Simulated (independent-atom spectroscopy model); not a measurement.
Calculated thin-foil intensities (RBEB ionisation, xraylib yields and rates) for an ideal detector. Only a fixed set of main lines is modelled (Kα, Kβ; from Sc Lℓ, Lη, Lα, Lβ1-4,6,15, Lγ1-3; from Gd Mα and Mβ, which are rough), and Siegbahn partners within 80 eV are merged at their weighted mean. Lines under 0.5 % are left out. Conditions: 300 keV beam, spectrum up to 10 keV.

Problem. Which composition gives this spectrum?

```tsv
energy (keV)	relative intensity
0.525	100.0
1.709	77.1
1.766	24.2
3.690	90.2
4.013	11.3
7.173	2.1
8.140	44.9
8.428	0.51
9.213	3.6
9.343	19.0
9.488	4.6
9.651	7.9
```

In this model the signal per atom, relative to the largest, is 0.288 for the peak at 0.525, 1.00 for the peak at 1.709, 0.585 for the peak at 3.690.

A. Ca₂Ta₂O₉
B. Ca₄Ta₂O₉
C. Ca₂Ta₂O₇
D. Ca₃Ta₂O₈

Solution. B. Assignments: 0.525 O Kα1,2, 1.709 Ta Mα1,2, 1.766 Ta Mβ, 3.690 Ca Kα1,2, 4.013 Ca Kβ1,3, 7.173 Ta Lℓ, 8.140 Ta Lα1,2, 8.428 Ta Lη, 9.213 Ta Lβ4, 9.343 Ta Lβ1, 9.488 Ta Lβ3, 9.651 Ta Lβ2,15. Intensity over signal per atom gives O 100.0/0.288 ≈ 350, Ta 77.1/1.00 ≈ 77, Ca 90.2/0.585 ≈ 150, in the ratio 9 : 2 : 4.
